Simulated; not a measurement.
Here is the system:

Rh:
Space group Im-3m (No. 229); a = 3.0288 Å, b = 3.0288 Å, c = 3.0288 Å, α = 90.00°, β = 90.00°, γ = 90.00°

| atom | site | symmetry | x | y | z |
|---|---|---|---|---|---|
| Rh | 2a | m-3m | 0.0000 | 0.0000 | 0.0000 |
(The calculation used a cell of 1 atom; values per cell refer to that cell.)

This is the PBEsol-relaxed structure.

All from PBEsol in a plane-wave PAW code, unless another level is named. Give the density of states at the Fermi level.

2.9 states/eV per atom (mean over ±0.08 eV).

And the gap with spin–orbit coupling?

none (metallic).

The start of the workflow was typed in or built on a structure type; the Crystallography Open Database copy checked does not list it. It is not the phase usual at ambient conditions (space group No. 225). Symmetry was held in the PBEsol relaxation. At this level the phase is mechanically unstable. The run is not spin-polarised. Spin–orbit coupling is left out wherever it is not named.

Potentials: the earlier of the program's two PAW sets. The files were generated under PBE; for other functionals the program regenerates the frozen cores, and for LDA and PBEsol the local potential too.
